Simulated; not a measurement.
Relaxed TaN (rock salt):

```yaml
crystal:
  lattice:
    - [0.00000, 4.41704, 4.41704]
    - [2.20852, 2.20852, 4.41704]
    - [2.20852, 2.20852, 0.00000]
  atoms:
    - { symbol: N, position: [0.00000, 0.00000, 0.00000] }
    - { symbol: N, position: [0.50000, 0.00000, 0.00000] }
    - { symbol: Ta, position: [0.00000, 0.50000, 0.50000] }
    - { symbol: Ta, position: [0.50000, 0.50000, 0.50000] }
```

The atoms are displaced by Q × the pattern below (from a DFPT mode at X = (0.5, 0.5, 0.0), largest move 1; Q in Å), at fixed cell. It is one choice among 2 degenerate patterns. (q is in reciprocal vectors of the primitive cell; the cell shown is doubled to hold the pattern.)

```tsv
atom	x	y	z
N1	0.000	1.000	0.000
N2	0.000	-1.000	0.000
Ta3	0.000	-0.881	0.000
Ta4	0.000	0.881	0.000
```

Computed with PBE (plane waves to 420 eV, PAW, scalar-relativistic). k mesh 18×18×18 (Γ-centred), Fermi-Dirac smearing 0.05 eV. Energies are smeared free energies. With partly filled bands, energies and forces of such displacements shift with the k mesh and the smearing. Spin-orbit coupling is left out, though Ta is heavy. TaN is run without spin polarisation. TaN was relaxed with its symmetry unable to fall. This is a high-temperature form of TaN. ΔE is measured from the undisplaced structure. The last digit holds for this mesh only.

```csv
Q (Å),ΔE (meV/cell)
-0.2750,withheld
-0.2292,54.9
-0.1833,-31.7
-0.1375,-55.2
-0.0917,-36.9
-0.0458,-8.9
0.0000,0.0
0.0458,-8.9
0.0917,-36.9
0.1375,-55.2
0.1833,-31.7
0.2292,54.9
0.2750,withheld
```

Problem. Fit an even polynomial form (powers 2, 4, 6) to the given rows and predict ΔE at Q = -0.2750.

Solution. Least squares on the 11 given rows: ΔE = (-5760)·Q² + (166500)·Q⁴ + (-702400)·Q⁶, in meV/cell with Q in Å; root-mean-square residual 1.17 meV/cell. At -0.2750 the fit gives 212.8 meV/cell; the calculation gives 221.1 meV/cell, so the extrapolation is off by -8.3 (-3.8 %). The quadratic term alone would give -435.6 meV/cell: it is negative, as the undisplaced cell is unstable along this move.

(For displaced atoms, the force is minus the slope of the energy, and its curvature is a force constant, which sets phonon frequencies.)
